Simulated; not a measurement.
Relaxed TiPbO$_{3}$ (tetragonal-perovskite type, space group P4mm):

```
CELL_PARAMETERS angstrom
      3.83878     0.00000     0.00000
      0.00000     3.83878     0.00000
      0.00000     0.00000     4.78233
ATOMIC_POSITIONS crystal
  Ti 0.50000 0.50000 0.48112
  Pb 0.00000 0.00000 0.04010
  O  0.50000 0.50000 0.84495
  O  0.50000 0.00000 0.36991
  O  0.00000 0.50000 0.36991
```

In this cell atom 4 (O, nearest neighbour Ti at 1.992 Å; its periodic images, 3.8 Å or more away, move with it) is moved by u·(1.000, 0.000, 0.000) + v·(0.000, 0.000, 1.000); the rest is frozen.

These are PBE (plane waves to 420 eV, PAW, scalar-relativistic) values and carry that method's errors. k mesh 7×7×6 (Γ-centred), Fermi-Dirac smearing 0.05 eV. The energy includes the smearing's −TS. Spin-orbit coupling is left out, though Pb is heavy. TiPbO3 is run without spin polarisation. TiPbO3 was relaxed with its symmetry unable to fall.

Changes of ΔE (meV/cell) from the point u = 0.000 Å, v = 0.000 Å when one coordinate moves alone (two changes are said to add if the coupling is within 5 % of the smaller one, nearly so within 20 %):

```
point                      change
-------------------------  ------
u = 0.000 Å, v = -0.300 Å   297.5
u = 0.000 Å, v = -0.150 Å    68.7
u = -0.300 Å, v = 0.000 Å   283.9
u = -0.150 Å, v = 0.000 Å    68.7
u = 0.150 Å, v = 0.000 Å     68.7
u = 0.300 Å, v = 0.000 Å    283.9
u = 0.000 Å, v = 0.150 Å     57.9
u = 0.000 Å, v = 0.300 Å    213.4
```

Question: What is the change at u = -0.300 Å, v = -0.150 Å, where both move, and how far is it from the sum?

Answer: The sum of the single changes is 283.9 + (68.7) = 352.6; the calculation gives 447.1, so the coupling contributes 94.5 (over 20 % of the smaller single change, not additive).

Question: What is the change at u = -0.150 Å, v = 0.150 Å, where both move, and how far is it from the sum?

Answer: The sum of the single changes is 68.7 + (57.9) = 126.6; the calculation gives 111.4, so the coupling contributes -15.2 (over 20 % of the smaller single change, not additive).

Question: What is the change at u = -0.300 Å, v = 0.300 Å, where both move, and how far is it from the sum?

Answer: The sum of the single changes is 283.9 + (213.4) = 497.3; the calculation gives 392.0, so the coupling contributes -105.3 (over 20 % of the smaller single change, not additive).

(A displaced cell: forces are minus the slopes of the energy, force constants its curvatures, and phonons follow from these.)
